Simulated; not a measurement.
The following input was run with an electronic-structure code.

```yaml
crystal:
  lattice:
    - [4.7842188179, 0.0, 0.0]
    - [0.0, 4.7842188179, 0.0]
    - [0.0, 0.0, 3.7088477067]
  atoms:
    - { symbol: Rb, position: [0.5, 0.5, 0.5] }
    - { symbol: Bi, position: [0.0, 0.0, 0.0] }
basis:
  ecutwfc: 420
kpoints:
  mp_grid: { grid: [10, 10, 12] }
hamiltonian:
  xc: pbesol
scf:
  occupations: { method: gaussian, width: 0.1 }
output:
  forces: true
  stress: true
  eigenvalues: true
```

Run as
```bash
dft run input.yaml --threads 1 --pin off --max-ram 1331MiB --backend cpu --events-out ev --progress --plain --runs-dir out
```

Theory: DFT PBEsol, scalar-relativistic, plane waves, PAW.

Part of what the program printed, abridged:

```
Pseudopotentials: kind: paw
Pseudopotential: Rb, paw, valence charge 9, recommended cutoff 420 eV (normal)
Pseudopotential: Bi, paw, valence charge 15, recommended cutoff 420 eV (normal)
Functional definition: PBEsol
Crystal: 2 atoms, lattice volume = 84.891 Å³
Basis set: ecut = 420 eV, 1629 PW (Γ), exchange–correlation on 64×64×50 points (8 copies of the dense FFT grid, shifted against one another)
Bands: 16, of which v1, the nominal top of the filled ones, is band 12 counted from 1 (11 counted from 0)
Symmetry: 16 space group operations
Space group: P4/mmm (ITA 123), of the structure as read, at distance tolerance 4.4e-5 Å
k-points: 147 of 1200
Initial density: superposition of atomic densities (neutral atoms: chi_scale 0, normalization atom), corrected by the library's trained network
Initial wavefunctions: pseudopotential atomic-orbital guess
Functional: x = pbesol(κ = 0.804, μ = 0.12345679), c = pbesol(β = 0.046)
SCF iter   1: F=—  HF=-15459.119428 eV  |F-HF|=—  |Δ(HF+E_count)|=         —  Δρ=1.18e-3  dr2=1.05e-3  ethr=1.77e-3  ⟨swp⟩=6.6  Hψ=13506  notcnv=0
SCF iter   2: F=—  HF=-15459.119239 eV  |F-HF|=—  |Δ(HF+E_count)|=   1.89e-4  Δρ=7.56e-4  dr2=6.64e-4  ethr=4.39e-6  ⟨swp⟩=2.2  Hψ=5224  notcnv=0
SCF iter   3: F=—  HF=-15459.119528 eV  |F-HF|=—  |Δ(HF+E_count)|=   2.89e-4  Δρ=3.27e-4  dr2=8.65e-5  ethr=2.77e-6  ⟨swp⟩=2.0  Hψ=3967  notcnv=0
SCF iter   4: F=—  HF=-15459.119487 eV  |F-HF|=—  |Δ(HF+E_count)|=   4.07e-5  Δρ=1.43e-4  dr2=2.27e-5  ethr=3.61e-7  ⟨swp⟩=2.0  Hψ=3820  notcnv=0
SCF iter   5: F=—  HF=-15459.119489 eV  |F-HF|=—  |Δ(HF+E_count)|=   1.56e-6  Δρ=4.05e-5  dr2=2.50e-6  ethr=9.44e-8  ⟨swp⟩=2.0  Hψ=3928  notcnv=0
SCF iter   6: F=—  HF=-15459.119489 eV  |F-HF|=—  |Δ(HF+E_count)|=   2.50e-8  Δρ=1.42e-5  dr2=1.92e-7  ethr=1.04e-8  ⟨swp⟩=2.8  Hψ=3524  notcnv=0
SCF iter   7: F=-15459.119489 eV  HF=-15459.119489 eV  |F-HF|=3.42e-9  |Δ(HF+E_count)|=   1.81e-8  Δρ=2.04e-6  dr2=4.87e-9  ethr=4.17e-10  ⟨swp⟩=6.3  Hψ=11405  notcnv=0
SCF 1 converged in 7 iterations: F = -15459.119489 eV  dr2 = 4.87e-9
SCF converged after 7 iterations
Free energy (F): -15459.119489 eV
Harris-Foulkes:  -15459.119489 eV  (|F-HF|=3.42e-9)
Internal energy: -15459.106050 eV  (E = F + TS)
E sigma→0 (E₀):  -15459.112769 eV
Entropy (-TS):   -0.013439 eV (-6.720 meV/atom)
Fermi energy:    5.670086 eV
--- Per-component energies (eV) ---
  E_band       = -226.541122
  E_kinetic    = 494.547233
  E_local      = -2276.003650  (includes V_loc(G=0)·N_el)
  E_nonlocal   = 735.604535
  E_hartree    = 711.784004
  E_xc         = -277.968726
  E_vxc        = -278.470196  (∫ρ·V_xc dr)
  E_paw        = -13079.089638  (= ΣΔE_a)
  E_vpaw       = -325.786221  (= ΣTr[D̂ρ^β])
  E_aug_tail   = -0.000466  (compensation charges beyond the density's cutoff)
  E_ewald      = -1768.192765
  E_core_change = 0.213423  (= ΣΔE_core)
  E_smearing   = -0.013439  (= −TS)
--- Forces (eV/Å), atoms counted from 1 ---
  atom   1  Rb     0.00000000     0.00000000     0.00000000
  atom   2  Bi     0.00000000     0.00000000     0.00000000
--- Stress (GPa, compression-positive) ---
       -1.078138       0.000000       0.000000
        0.000000      -1.078138       0.000000
        0.000000       0.000000      -2.637569
  P = ⅓ Tr σ = -1.5979 GPa (-15.979 kbar)
--- Band table (eV; the first three rows and the last of 147) ---
  k-point 0: bands = ["-21.2348", "-16.3442", "-16.2879", "-16.2879", "-16.2744", "-16.2630", "-5.3353", "-5.3353", "-5.0671", "-4.6165", "5.8445", "5.8445", "7.7093", "8.3161", "8.6354", "9.9777"]
  k-point 1: bands = ["-21.2305", "-16.3388", "-16.2895", "-16.2895", "-16.2742", "-16.2628", "-5.3274", "-5.3274", "-5.1572", "-4.5303", "5.8786", "5.8786", "7.5153", "8.1331", "8.3842", "10.6283"]
  k-point 2: bands = ["-21.2186", "-16.3241", "-16.2939", "-16.2939", "-16.2738", "-16.2624", "-5.3508", "-5.3059", "-5.3059", "-4.3368", "5.9724", "5.9724", "6.3383", "8.4229", "8.5874", "11.4623"]
  k-point 146: bands = ["-21.1634", "-16.3132", "-16.3132", "-16.2747", "-16.2611", "-16.2541", "-5.8106", "-5.2959", "-5.2959", "-3.4699", "3.6838", "4.8230", "4.8230", "10.4140", "10.4140", "11.6085"]
```

Self-consistency was reached.

Spin–orbit coupling is left out, which can shift energies with elements as heavy as these.

Run time: the PBEsol single point behind this (2 atoms in its input) took 17 s of wall time on one thread (processor not recorded). The program was a development build.
